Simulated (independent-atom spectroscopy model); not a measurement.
X-ray reflectivity of Si₃N₄ / MgO

Model calculation of the specular X-ray reflectivity by Parratt recursion with Névot-Croce roughness and Henke factors; no beam divergence or background; θ is the grazing angle of incidence, not 2θ. Photon energy 8047.8 eV; layers from the top.

| layer | density (g/cm³) | thickness (nm) | roughness of its top (nm) |
| --- | --- | --- | --- |
| Si₃N₄ | 2.71 | 9.08 | 0.31 |
| MgO | 3.58 | substrate | 0.77 |

(θ (°), log₁₀ R): (0.100, -0.01), (0.150, -0.01), (0.200, -0.02), (0.250, -0.03), (0.300, -1.44), (0.350, -2.17), (0.400, -2.05), (0.450, -2.06), (0.500, -2.16), (0.550, -2.34), (0.600, -2.58), (0.650, -2.86), (0.700, -3.18), (0.750, -3.43), (0.800, -3.52), (0.850, -3.49), (0.900, -3.47), (0.950, -3.50), (1.000, -3.58), (1.050, -3.71), (1.100, -3.88), (1.150, -4.07), (1.200, -4.23), (1.250, -4.32), (1.300, -4.35), (1.350, -4.34), (1.400, -4.36), (1.450, -4.40), (1.500, -4.48), (1.550, -4.58), (1.600, -4.70), (1.650, -4.82), (1.700, -4.90), (1.750, -4.96), (1.800, -4.99), (1.850, -5.02), (1.900, -5.06), (1.950, -5.11), (2.000, -5.18), (2.050, -5.26), (2.100, -5.34), (2.150, -5.42), (2.200, -5.48), (2.250, -5.53), (2.300, -5.57), (2.350, -5.62), (2.400, -5.67), (2.450, -5.73), (2.500, -5.79), (2.550, -5.85), (2.600, -5.91), (2.650, -5.97), (2.700, -6.02), (2.750, -6.08), (2.800, -6.13), (2.850, -6.18), (2.900, -6.23), (2.950, -6.29), (3.000, -6.34), (3.050, -6.40)

The reflectivity stays below one half from 0.3° on. Away from its ends the grid shows 2 minima deeper than 0.02 in log₁₀ R, and log₁₀ R is -6.4 at 3.05°.
